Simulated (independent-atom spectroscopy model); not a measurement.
Monte Carlo simulation with 6000 electron tracks, free-atom Dirac elastic cross sections and the Joy-Luo stopping power; no straggling, secondaries or channelling. Densities come from database cells, mostly DFT-relaxed, and some compounds are hypothetical. Beam energy 25 keV, normal incidence.

**Question.** Order these materials by backscatter coefficient, smallest first.
A. CsTcO₄ (4.074 g/cm³)
B. K₂CuCl₃ (2.676 g/cm³)
C. Na₂CrF₄ (3.195 g/cm³)
D. DyZnRh (9.889 g/cm³)

**Answer.** C (0.15), B (0.23), A (0.34), D (0.41).

Timing: 4 timed runs behind this (inputs of 12 to 24 atoms) took 1.1 to 1.8 s of wall time each, on one thread of Intel Xeon at 2.6 GHz (Ice Lake). The hosts were shared with other jobs, which can slow a run.
